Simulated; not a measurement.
Here is the system:

TiAl (L1₀ or tetragonal B2, space group No. 123), a = 2.822 Å, b = 2.822 Å, c = 4.077 Å, α = 90.00°, β = 90.00°, γ = 90.00°.

This is the PBE-relaxed structure.

Q: All from PBE in a plane-wave PAW code, unless another level is named. Predict the density of states at the Fermi level.

A: 0.90 states/eV per atom (mean over ±0.08 eV).

Q: And the formation energy from the elements (no fitted shifts)?

A: -0.40 eV/atom.

Space group P4/mmm (L1₀ or tetragonal B2). The cell was relaxed with PBE under the symmetry of its start; phonons on a q-mesh show no instability. The run is not spin-polarised. Axis ratios of metals converge slowly with the k-mesh, so a and c are less sure than the volume. The references are the lowest solids computed at this level, not always the standard phases.

Potentials: the later of the program's two PAW sets.
